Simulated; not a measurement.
Al$_{2}$ZnSe$_{4}$:
```yaml
crystal:
  lattice:
    - [-2.81319, 2.81319, 5.49195]
    - [2.81319, -2.81319, 5.49195]
    - [2.81319, 2.81319, -5.49195]
  atoms:
    - { symbol: Al, position: [0.25000, 0.75000, 0.50000] }
    - { symbol: Al, position: [0.50000, 0.50000, 0.00000] }
    - { symbol: Zn, position: [0.00000, 0.00000, 0.00000] }
    - { symbol: Se, position: [0.39473, 0.88375, 0.01448] }
    - { symbol: Se, position: [0.11625, 0.13073, 0.51097] }
    - { symbol: Se, position: [0.86927, 0.38024, 0.98552] }
    - { symbol: Se, position: [0.61976, 0.60527, 0.48903] }
```

Relaxed with PBE. Special points in fractions of this cell's reciprocal vectors: Γ (0.000, 0.000, 0.000); X (0.000, 0.000, 0.500); P (0.250, 0.250, 0.250); N (0.000, 0.500, 0.000); M (0.500, 0.500, -0.500); S (0.316, 0.684, -0.316); S0 (-0.316, 0.316, 0.316); R (-0.131, 0.131, 0.500); G (0.500, 0.500, -0.131).

Question: List the band energies nearest the valence-band maximum at these points for PBE (plane waves, PAW).

Answer: In eV from the valence-band maximum; about four levels below and three above (degenerate sets whole), none deeper than 8.9 eV; points with the same levels are listed once.

| k | below | above |
|---|---|---|
| Γ | -1.52 -1.52 -0.02 0.00 0.00 | 2.15 2.92 3.78 |
| X | -0.88 -0.36 -0.35 -0.07 | 2.65 3.51 4.14 |
| P | -0.85 -0.74 -0.35 -0.20 | 3.29 3.63 3.78 |
| N | -1.33 -0.94 -0.86 -0.27 | 4.13 4.32 4.51 |
| M | -1.23 -1.23 -0.56 -0.56 | 2.93 2.93 3.11 |
| S | -1.34 -1.19 -0.54 -0.23 | 3.59 3.96 4.14 |
| R | -0.93 -0.52 -0.43 -0.28 | 2.96 3.76 4.62 |

Space group I-4. The workflow started from a Materials Project entry (that database holds measured and hypothetical structures alike); the Crystallography Open Database files this formula in space group No. 82, but the cells were not matched. Whether it is the stable phase at ambient conditions was not checked. The PBE relaxation kept the symmetry of its start; whether a distortion lowers the energy is not shown. Scalar-relativistic: spin–orbit coupling is off unless named, which matters more the heavier the elements.

Potentials: the later of the program's two PAW sets.
